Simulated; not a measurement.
IrW in space group Pmma (No. 51; Ir on 2f, W on 2e) at seven volumes, DFT-PBE with PAW potentials, shape and atoms relaxed at each. One row is withheld.

| V (Å³/atom) | P (GPa) |
|---|---|
| 13.784 | ? |
| 14.238 | 23.79 |
| 14.693 | 10.89 |
| 15.147 | 0.00 |
| 15.602 | -9.19 |
| 16.056 | -16.90 |
| 16.511 | -23.35 |

Question: Fit the shown pressures and predict the withheld one.

Answer: P = (3/2)B₀(x^(7/2) − x^(5/2))[1 + (3/4)(B′ − 4)(x − 1)] with x = (V₀/V)^(2/3). Least squares on the six rows gives V₀ = 15.147 Å³/atom, B₀ = 332 GPa, B′ = 4.74. At V = 13.784, x = 1.0649 and P = 39.17 GPa. The run itself gave 39.05 GPa.

The workflow started from an entry of the Crystallography Open Database (COD). Its standing as an ambient phase is unchecked. The cell was relaxed with PBE under the symmetry of its start; its stability against distortions is not shown here. No spin polarisation was allowed. Scalar-relativistic: spin–orbit coupling is off unless named, which matters more the heavier the elements.

Potentials: the later of the program's two PAW sets.
